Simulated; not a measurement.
La$_{2}$CuO$_{4}$:
Space group Cmce (No. 64); a = 5.259 Å, b = 13.019 Å, c = 5.454 Å, α = 90.00°, β = 90.00°, γ = 90.00°

| atom | site | symmetry | x | y | z |
|---|---|---|---|---|---|
| La | 8f | m.. | 0.0000 | 0.3613 | 0.0132 |
| Cu | 4a | 2/m.. | 0.0000 | 0.0000 | 0.0000 |
| O | 8e | .2. | 0.2500 | 0.0101 | 0.2500 |
| O | 8f | m.. | 0.0000 | 0.3142 | 0.4436 |
(The calculation used a cell of 14 atoms; values per cell refer to that cell.)

Relaxed at zero pressure with PBEsol (plane waves, PAW).

Question: The volume is lowered by 6 % and shape and atoms relax at that volume. What pressure results, and how do the axes share the change?

Answer: 9.5 GPa; a -1.2 %, b -1.4 %, c -3.5 %; the energy rises by 22 meV/atom.

Question: Give the new structure.

Answer: 
Space group Cmce (No. 64); a = 5.1970 Å, b = 12.8351 Å, c = 5.2624 Å, α = 90.00°, β = 90.00°, γ = 90.00°

```csv
atom,site,symmetry,x,y,z
La,8f,m..,0.0000,0.3615,0.0060
Cu,4a,2/m..,0.0000,0.0000,0.0000
O,8e,.2.,0.2500,0.0058,0.2500
O,8f,m..,0.0000,0.3163,0.4702
```

The phase is kept; no other phase was compared at this pressure.

The first step of the workflow began from a Materials Project structure, measured or hypothetical; the Crystallography Open Database files this formula in space group No. 64, but the cells were not matched. Its standing as an ambient phase is unchecked. The PBEsol relaxation kept the symmetry of its start; of distortions, only those at the zone centre were tested. No spin polarisation was allowed. No Hubbard U is applied. Spin–orbit coupling is left out wherever it is not named.

Potentials: the later of the program's two PAW sets.
